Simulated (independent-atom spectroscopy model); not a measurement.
**Ion backscattering of HoGa₂Co₃**

Material: HoGa₂Co₃, density 9.091 g/cm³ (from a DFT-relaxed cell). Calculated for a thin film: kinematic factor at the mean atomic weight, Rutherford cross section in the laboratory frame with L'Ecuyer screening, area = atoms × cross section. Energy loss, isotope splitting and nuclear resonances are left out, resolution is ideal, and atoms about as light as the ion give no peak.

Conditions: 2.3 MeV ⁴He ions, scattering angle 170°.

| energy (keV) | assignment | relative intensity | kinematic factor | cross section (b/sr) |
| --- | --- | --- | --- | --- |
| 1756 | Co | 48.7 | 0.7634 | 0.716 |
| 1831 | Ga | 42.9 | 0.7960 | 0.946 |
| 2089 | Ho | 100.0 | 0.9081 | 4.41 |

Problem. How do the shares of the listed intensity compare with the atomic fractions?

Solution. Ho: 52.2 % of the intensity, 16.7 % of the atoms; Co: 25.4 % of the intensity, 50.0 % of the atoms; Ga: 22.4 % of the intensity, 33.3 % of the atoms. The Rutherford cross section grows roughly as Z².
